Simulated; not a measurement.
The relaxed structure here is a generated cell of Cr: the first start was made by a random draw of sites in a space group, and the end was not matched to a known phase here, so it may be hypothetical. Known forms of Cr include space group No. 229.

A relaxed structure of Cr. The numbers are results of r2SCAN (plane waves to 500 eV, PAW, scalar-relativistic), not measurements.

```cif
data_Cr
_chemical_formula_sum 'Cr1'
_space_group_name_H-M_alt 'P 1'
_space_group_IT_number 1
_cell_length_a 2.68761
_cell_length_b 2.68761
_cell_length_c 2.68761
_cell_angle_alpha 128.392
_cell_angle_beta 128.392
_cell_angle_gamma 75.991
loop_
_space_group_symop_operation_xyz
  'x, y, z'
loop_
_atom_site_label
_atom_site_type_symbol
_atom_site_fract_x
_atom_site_fract_y
_atom_site_fract_z
_atom_site_occupancy
Cr1 Cr 0.50000 0.50000 0.00000 1
```

Determine the symmetry and give the standard cell with its independent sites.

Space group I4/mmm (No. 139); a = b = 2.340 Å, c = 4.236 Å, α = β = γ = 90.00°

```csv
atom,site,symmetry,x,y,z
Cr,2b,4/mmm,0.0000,0.0000,0.5000
```

Give the shortest distances between elements (the closest pairs, up to four, under 3.6 Å).

Cr–Cr 2.34 Å.

Volume per atom: 11.60 Å³
Density: 7.45 g/cm³
Band gap: no gap (metallic)
Density of states at the Fermi level: about 0.96 states/eV/atom (0.05 eV Fermi–Dirac broadening, 28×28×28 k-mesh)
Magnetic moment: zero (the starting moments vanished)

No spin polarisation in the result: the starting moments vanished. A magnetic state may lie lower.

The run could not lose the symmetry of its start, so the end can be a saddle point.
